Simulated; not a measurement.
**O: computed property card**

O:
```xyz
4
Lattice="4.3440 0.0000 0.0000 0.0000 3.4377 0.0000 -2.0564 0.0000 3.9315" Properties=species:S:1:pos:R:3 pbc="T T T"
O      3.8226     0.0000     0.3029
O     -1.5350     0.0000     3.6286
O      0.6224     1.7189     2.2686
O      1.6652     1.7189     1.6629
```
The run is spin-polarised; directions of the spins, atom by atom: ↑ ↑ ↓ ↓.

Space group C2/m (No. 12), α-O2; conventional cell a = 4.549 Å, b = 3.438 Å, c = 4.344 Å, α = γ = 90.00°, β = 120.19°.

Method: DFT-r²SCAN+D4 with PAW potentials. The cell and atoms are relaxed at this level. Other levels are named where they apply.

**Cell and energy**

Volume per atom: 14.68 Å³
Density: 1.81 g/cm³

**Electronic structure**

* **Band gap**: 2.62 eV (smallest direct gap 2.65 eV)
* **Valence-band maximum**: at Γ
* **Conduction-band minimum**: at E (k = 0.500, 0.500, 0.500 in fractions of the reciprocal vectors)

**Magnetism**

Magnetic order: antiferromagnetic
Net moment: 0.00 μB per atom

The r²SCAN+D4 relaxation kept the symmetry of its start, as lowered by the spin order. Magnetic state: antiferromagnetic, chosen from 5 collinear starts compared on coarse meshes (ties went to the first, and starts can fall back to one state), not a proven ground state. Textbook magnetic order: antiferromagnetic. The substance is a gas or liquid at ambient conditions; this is its low-temperature solid. Other orbital occupations within this spin state were not tried. No Hubbard U is applied. Point labels and valley counts follow the cell and symmetry of the run, lower than the named group.

Potentials: the earlier of the program's two PAW sets. The files were generated under PBE; for other functionals the program regenerates the frozen cores, and for LDA and PBEsol the local potential too.
